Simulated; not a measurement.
LiP5: balancing the decomposition

Level of theory: DFT PBE, scalar-relativistic, plane waves, PAW. All cells share a 420 eV cutoff and Γ-centred k meshes spaced at most about 0.3 Å⁻¹ (about 0.25 or finer for metals, 2π included). No spin polarisation.

Formation energies are uncorrected and refer to the elements' standard structures at the same level. The references include black phosphorus.

Temperature and zero-point effects are left out. The reference form of P is held partly by dispersion forces, which this level lacks.

A trial structure of LiP5 (reached from: Hf5Sc type (P-62m); relaxed: space group P-62m (No. 189), a = 5.926 Å, c = 3.121 Å) has a formation energy of 0.093 eV/atom. It holds P–P bonds in all directions (shortest 2.42 Å). At its composition the lowest mixture among the elements and 5 reference phases computed alike (others may be missing) consists of these:

```csv
phase,source,ΔE_f (eV/atom)
LiP7 (I4_1/acd),Materials Project,-0.192
Li3P7 (P2_12_12_1),Materials Project,-0.391
```

Question: Write the balanced decomposition and find its energy per atom, per formula unit and per mole of formula units.

Answer: Balancing Li and P gives 7 LiP5 → 4 LiP7 + Li3P7. The left side holds 42 atoms, and the products take 32/42 (LiP7) and 10/42 (Li3P7) of them. The mixture therefore lies at 32/42 × (-0.192) + 10/42 × (-0.391) = -0.239 eV/atom. The reaction energy is -0.239 − (0.093) = -0.332 eV/atom. Times 6 atoms that is -1.992 eV per LiP5, and times 96.485 it is -192 kJ per mole of LiP5. Decomposition is downhill, so the trial structure is unstable against this mixture.
